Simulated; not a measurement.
Phonons of a relaxed structure of Ru by density-functional perturbation theory (low response-accuracy setting, no LO–TO term) at Γ and zone-boundary points with q components 0 or ½ of the primitive reciprocal vectors. Level of theory: PBE (plane waves to 420 eV, PAW, scalar-relativistic). Γ-centred k-mesh 20×20×12, Fermi–Dirac smearing 0.05 eV. The values are rounded to 5 cm⁻¹; in metals and narrow-gap cells they move by 10 % and more with mesh and smearing.

```
Ru
1.0
    2.72202     0.00000     0.00000
   -1.36101     2.35733     0.00000
    0.00000     0.00000     4.29078
Ru
2
Direct
  0.33333   0.66667   0.75000
  0.66667   0.33333   0.25000
```

Space group P6₃/mmc (No. 194), hcp (Mg type).

Task: Is this structure dynamically stable at those wavevectors?

Result: No instability shows at these points (nothing beyond 15i cm⁻¹, the threshold used here). Other wavevectors were not sampled, so this does not prove stability.

Task: Give the phonon wavenumbers.

Result: 
| q | wavenumbers (cm⁻¹; i marks imaginary) |
|---|---|
| Γ | 0 (×3), 195 (×2), 250 |
| M (½, 0, 0) | 135, 170, 175, 205 (×2), 210 |
| A (0, 0, ½) | 135 (×4), 210 (×2) |
| L (½, 0, ½) | 155 (×2), 175 (×2), 245 (×2) |

No spin polarisation in the result.
